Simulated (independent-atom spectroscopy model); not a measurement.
Neutron scattering length density of BaGa₂H₂

Material: BaGa₂H₂, density 5.321 g/cm³ (from a cell in the Crystallography Open Database). Calculated from tabulated bound coherent scattering lengths (real part) and cross sections, with absorption scaled as 1/v; nuclear scattering only.

Wavelength 6 Å, hydrogen as deuterium at the same cell volume (the density given is that of the natural compound).

```
Scattering length density                                : 3.79 × 10⁻⁶ Å⁻²
Critical q                                               : 0.0138 Å⁻¹
Absorption coefficient                                   : 0.253 cm⁻¹
Incoherent coefficient                                   : 0.0525 cm⁻¹
N × coherent cross section (no crystal structure)        : 0.319 cm⁻¹
1/e length, absorption and incoherent                    : 32.7 mm
X-ray scattering length density at Cu Kα (rₑNΣf₁, Henke) : 37.7 × 10⁻⁶ Å⁻²
```
